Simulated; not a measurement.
A starting guess for GePd:

```
CELL_PARAMETERS angstrom
      3.09043     0.00000     0.00000
      0.00000     3.09043     0.00000
      0.00000     0.00000     3.09043
ATOMIC_POSITIONS crystal
  Pd 0.00000 0.00000 0.00000
  Ge 0.50000 0.50000 0.50000
```

Problem. What pressure does DFT-PBE with PAW potentials find here?

Solution. 12.3 GPa.

Problem. Cell and atoms are relaxed under the start's symmetry. What changes?

Solution. The volume grows by 8.4 % and the energy changes by -44 meV/atom; space group Pm-3m. Structure at the end of this first relaxation, on a coarse k-mesh:
```
CELL_PARAMETERS angstrom
      3.17500     0.00000     0.00000
      0.00000     3.17500     0.00000
      0.00000     0.00000     3.17500
ATOMIC_POSITIONS crystal
  Pd 0.00000 0.00000 0.00000
  Ge 0.50000 0.50000 0.50000
```

A made-up cell: these elements were put on the sites of a structure type; neither database checked (COD, Materials Project) lists it. COD files the formula under space group No. 62, so this cell is another polymorph or a model. Its standing as an ambient phase is unchecked. Symmetry was held in the PBE relaxation; whether a distortion lowers the energy is not shown. The run is not spin-polarised.

Potentials: the later of the program's two PAW sets.
